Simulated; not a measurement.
RuSe2:
```
RuSe2
1.0
    5.99775     0.00000     0.00000
    0.00000     5.99775     0.00000
    0.00000     0.00000     5.99775
Ru Se
4 8
Direct
  0.00000   0.50000   0.50000
  0.50000   0.50000   0.00000
  0.50000   0.00000   0.50000
  0.00000   0.00000   0.00000
  0.37914   0.12086   0.87914
  0.62086   0.87914   0.12086
  0.12086   0.87914   0.37914
  0.87914   0.12086   0.62086
  0.87914   0.37914   0.12086
  0.12086   0.62086   0.87914
  0.62086   0.62086   0.62086
  0.37914   0.37914   0.37914
```

Relaxed with PBE. Special points in fractions of this cell's reciprocal vectors: Γ (0.000, 0.000, 0.000); X (0.000, 0.500, 0.000); M (0.500, 0.500, 0.000); R (0.500, 0.500, 0.500); X1 (0.500, 0.000, 0.000).

**Question.** List the band energies nearest the valence-band maximum at these points for plane-wave PAW PBE.

**Answer.** In eV from the valence-band maximum; about four levels below and three above (degenerate sets whole), none deeper than 8.9 eV; points with the same levels are listed once.

```tsv
k	below	above
Γ	-0.36 -0.36 -0.36 -0.35	0.26 1.75 1.75 1.75
X	-0.21 -0.21 -0.03 -0.03	1.64 1.64 1.74 1.74
M	-0.18 -0.18 -0.18 -0.18	1.88 1.88 1.88 1.88
R	-0.69 -0.69 -0.69 -0.69	1.49 1.49 1.49 1.49
```

Space group Pa-3. The workflow started from a Materials Project entry (that database holds measured and hypothetical structures alike); the Crystallography Open Database files this formula in space group No. 205, but the cells were not matched. Its standing as an ambient phase is unchecked. The cell was relaxed with PBE under the symmetry of its start; its stability against distortions is not shown here. The run is not spin-polarised. Scalar-relativistic: spin–orbit coupling is off unless named, which matters more the heavier the elements.

Potentials: the later of the program's two PAW sets.
